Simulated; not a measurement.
**Formation energy of Th3Mg in the antiAuCu3 structure**

Computed with an electronic-structure code (plane waves, PAW, 420 eV cutoff): PBEsol, scalar-relativistic, no spin polarisation, Γ-centred 6×6×6 mesh, 0.05 eV Gaussian smearing; PAW files: the program's generated set soft_2.

The cell came from substitution into a structure type; no database entry of this phase was matched, which doesn't show that none exists.

The structure is cubic, space group Pm-3m (No. 221). Conventional cell: a = 4.887 Å, b = 4.887 Å, c = 4.887 Å, α = 90.00°, β = 90.00°, γ = 90.00°. Th (site symmetry 4/mmm) is surrounded by 8 Th at 3.46 Å and 4 Mg at 3.46 Å. Mg (site symmetry m-3m) has 12 Th at 3.46 Å as nearest neighbours. (Neighbours are counted to 15 % beyond the shortest distance.)

The elements were computed in their standard states with the same datasets, cutoff and functional (metals past bismuth relaxed, though not below 94.5 % of their measured volumes, the rest of the way estimated from pressure and bulk modulus). Absolute energies hang on the potentials; compare differences alone.

Energy of the relaxed cell (4 atoms, smearing extrapolated to zero): -41080.092 eV. Elements, in eV/atom: Th -13056.138, Mg -1912.049.

Q: What is the formation energy?

A: [-41080.092 − (3 × -13056.138 + 1 × -1912.049)] / 4 = 0.09 eV/atom, or 9 kJ per mole of atoms.

The value is for 0 K, without zero-point energy. A positive value means that this structure is unstable even against the elements at this level.

Scalar-relativistic only: spin–orbit splittings of the heavy atoms' levels are missing.

Run times: 5 of the runs behind this (PBEsol single point; inputs of 4 atoms) took 2.2 to 8.9 s of wall time each (median 2.2 s), on 4 threads (processor not recorded). The program was a development build.
